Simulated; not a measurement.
# Polymorphs and borrowed structures of BaAg2O2

BaAg2O2 was placed in 5 structures, taken from a database of computed structures, borrowed from other compounds or built from prototypes, and relaxed with PBEsol and then r2SCAN+rVV10 in a PAW code, symmetry kept. Energies are static, from a final single point; gaps are the least over its mesh and special points. Computed values for non-magnetic cells; some structures come from databases, others from prototypes and may be hypothetical.

```
                            start   ends in  volume (Å³/atom)  energy, r2SCAN+rVV10 (meV/atom)  gap, r2SCAN+rVV10 (eV)  shaken (PBEsol)
          CaSi2Ni2 type (No. 139)    I4/mmm             16.76                              423                   metal    falls 203 meV
           BaCu2S2 type (No. 139)    I4/mmm             16.50                              290                    0.20       not tested
database cell I4_1/amd (10 atoms)  I4_1/amd             18.11                                0                    2.15       not tested
           CaBe2N2 type (No. 140)    I4/mcm             18.48                              523                   metal       not tested
          CaGa2As2 type (No. 166)      R-3m             18.68                              315                    0.31       not tested
```
Energies count from the lowest cell; the last column tells what a randomly displaced small cell does when relaxed without symmetry, which tests only the distortions that fit it.

Of the symmetric cells the lowest is the one started from database cell I4_1/amd (10 atoms), which ends in I4_1/amd (No. 141), 290 meV an atom below the next (BaCu2S2 type (No. 139)). Other structures, not tried here, could lie lower.

The falls are PBEsol's, in meV an atom on the shaken cell's own mesh; a cell that falls isn't a minimum, and its place in the table may change once it distorts.

The cells in order of energy (the first three):
- database cell I4_1/amd (10 atoms): I4_1/amd, 18.11 Å³ an atom. Ba is surrounded by 6 O at 2.57–2.90 Å; Ag is surrounded by 2 O at 2.07 Å; O is surrounded by 2 Ag at 2.07 Å and 3 Ba at 2.57–2.90 Å.
- BaCu2S2 type (No. 139): I4/mmm, 16.50 Å³ an atom. Ba has 8 O at 2.95 Å; Ag has 4 O at 2.48 Å and 4 Ag at 2.61 Å; O has 4 Ag at 2.48 Å and 4 Ba at 2.95 Å.
- CaGa2As2 type (No. 166): R-3m, 18.68 Å³ an atom. Ba has 6 O at 2.69 Å; Ag has 3 O at 2.34 Å and 1 Ag at 2.72 Å; O has 3 Ag at 2.34 Å and 3 Ba at 2.69 Å.

The lowest symmetric cell:
```yaml
crystal:
  lattice:
    - [-2.89195, 2.89195, 5.41329]
    - [2.89195, -2.89195, 5.41329]
    - [2.89195, 2.89195, -5.41329]
  atoms:
    - { symbol: Ba, position: [0.50000, 0.50000, 0.00000] }
    - { symbol: Ba, position: [0.25000, 0.75000, 0.50000] }
    - { symbol: Ag, position: [0.37500, 0.12500, 0.25000] }
    - { symbol: Ag, position: [0.87500, 0.12500, 0.25000] }
    - { symbol: Ag, position: [0.87500, 0.62500, 0.75000] }
    - { symbol: Ag, position: [0.87500, 0.12500, 0.75000] }
    - { symbol: O, position: [0.01244, 0.51244, 0.50000] }
    - { symbol: O, position: [0.26244, 0.26244, 0.00000] }
    - { symbol: O, position: [0.73756, 0.73756, 0.00000] }
    - { symbol: O, position: [0.48756, 0.98756, 0.50000] }
```

The runs are scalar-relativistic, without spin-orbit coupling.

Wall times with 5 to 10 atoms in the input: r2SCAN+rVV10 single point (5 runs), 19 to 66 s each; PBEsol relaxation (6 runs), 29 s to 12 min each; r2SCAN+rVV10 relaxation (5 runs), 54 s to 4.8 min each. They ran on 2 to 4 threads of various Arm Neoverse and Intel Xeon processors. Launch command of the longest: `dft run input.yaml --threads 2 --pin off --max-ram 2211MiB --backend cpu --events-out ev --progress --plain --runs-dir out`. The times give a sense of scale, and aren't a controlled comparison. The hosts were shared, so the times are rough. The program was a development build.
